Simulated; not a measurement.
# Rb2TiCl6 in 4 trial structures

Rb2TiCl6 was placed in 4 structures, taken from a database of computed structures, borrowed from other compounds or built from prototypes, and relaxed with PBEsol and then r2SCAN+rVV10, symmetry kept. Energies are static, from a final single point; gaps are the least over its mesh and special points. Computed values for non-magnetic cells; some structures come from databases, others from prototypes and may be hypothetical.

```csv
start,ends in,volume (Å³/atom),"energy, r2SCAN+rVV10 (meV/atom)","gap, r2SCAN+rVV10 (eV)",shaken (PBEsol)
Li2ZrF6 type (No. 162),P-31m,31.72,135,2.55,not tested
Ce2ZrO6 type (No. 71),Immm,28.69,364,1.13,not tested
database cell Fm-3m (9 atoms),Fm-3m,26.56,0,2.41,not tested
V2CdO6 type (No. 12),C2/m,28.03,281,metal,not tested
```
Energies count from the lowest cell; the last column tells what a randomly displaced small cell does when relaxed without symmetry, which tests only the distortions that fit it.

Of the symmetric cells the lowest is the one started from database cell Fm-3m (9 atoms), which ends in Fm-3m (No. 225), 135 meV an atom below the next (Li2ZrF6 type (No. 162)). Other structures, not tried here, could lie lower.

The cells in order of energy (the first three):
- database cell Fm-3m (9 atoms): Fm-3m, 26.56 Å³ an atom. Around Rb lie 12 Cl at 3.48 Å; around Ti lie 6 Cl at 2.35 Å; around Cl lie 1 Ti at 2.35 Å and 4 Rb at 3.48 Å.
- Li2ZrF6 type (No. 162): P-31m, 31.72 Å³ an atom. Around Rb lie 6 Cl at 3.24 Å; around Ti lie 6 Cl at 2.35 Å; around Cl lie 1 Ti at 2.35 Å and 2 Rb at 3.24 Å.
- V2CdO6 type (No. 12): C2/m, 28.03 Å³ an atom. Rb is surrounded by 8 Cl at 3.21–3.73 Å; Ti is surrounded by 6 Cl at 2.24–2.45 Å; Cl is surrounded by 1 Ti at 2.24 Å and 1 Rb at 3.45 Å; Cl is surrounded by 2 Ti at 2.45 Å and 2 Rb at 3.73 Å; Cl is surrounded by 5 Rb at 3.21–3.32 Å.

The lowest symmetric cell:
```yaml
crystal:
  lattice:
    - [0.00000, 4.92577, 4.92577]
    - [4.92577, 0.00000, 4.92577]
    - [4.92577, 4.92577, 0.00000]
  atoms:
    - { symbol: Rb, position: [0.25000, 0.25000, 0.25000] }
    - { symbol: Rb, position: [0.75000, 0.75000, 0.75000] }
    - { symbol: Ti, position: [0.00000, 0.00000, 0.00000] }
    - { symbol: Cl, position: [0.76171, 0.76171, 0.23829] }
    - { symbol: Cl, position: [0.76171, 0.23829, 0.76171] }
    - { symbol: Cl, position: [0.23829, 0.76171, 0.23829] }
    - { symbol: Cl, position: [0.23829, 0.23829, 0.76171] }
    - { symbol: Cl, position: [0.23829, 0.76171, 0.76171] }
    - { symbol: Cl, position: [0.76171, 0.23829, 0.23829] }
```

Spin-orbit coupling is left out.

Wall time of the runs with 9 atoms in the input: r2SCAN+rVV10 single point (4 runs), 8.5 to 59 s each; PBEsol relaxation (4 runs), 4.2 s to 4.6 min each; r2SCAN+rVV10 relaxation (4 runs), 21 s to 3.5 min each. They ran on 4 threads of various Arm Neoverse and Intel Xeon processors. Launch command: `dft run input.yaml --threads 4 --pin off --max-ram 4608MiB --backend cpu --events-out ev --progress --plain --runs-dir out`. Each time covers all that its run computed. The hosts were shared with other jobs. The program was a development build.
